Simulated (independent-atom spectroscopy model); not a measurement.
**Electron backscattering and penetration of LiCu₂F₇**

Material: LiCu₂F₇, density 3.863 g/cm³ (from a DFT-relaxed cell). Monte Carlo simulation with 6000 electron tracks, free-atom Dirac elastic cross sections and the Joy-Luo stopping power; no straggling, secondaries or channelling.

Input settings:

```yaml
task: "sem"
elements: ["Li", "Cu", "F"]
counts: [1, 2, 7]
density: 3.863   # g/cm^3
beam_energy: [20, 25, 30]   # keV
tilt: 45   # deg
```

Beam tilt 45° from the normal.

```
beam (keV)  backscatter coefficient  mean exit energy / beam energy  depth holding 99 % of tracks (nm)  median deposition depth (nm)  radius holding 90 % of exits (nm)
        20                     0.31                            0.69                               2200                           660                               1500
        25                     0.31                            0.68                               3200                           970                               2200
        30                     0.31                            0.68                               4400                          1300                               3100
```

Run: 1.0 s of CPU time on 1 thread of Intel(R) Xeon(R) Processor @ 2.60GHz (shared host), peak memory 0.87 GiB.
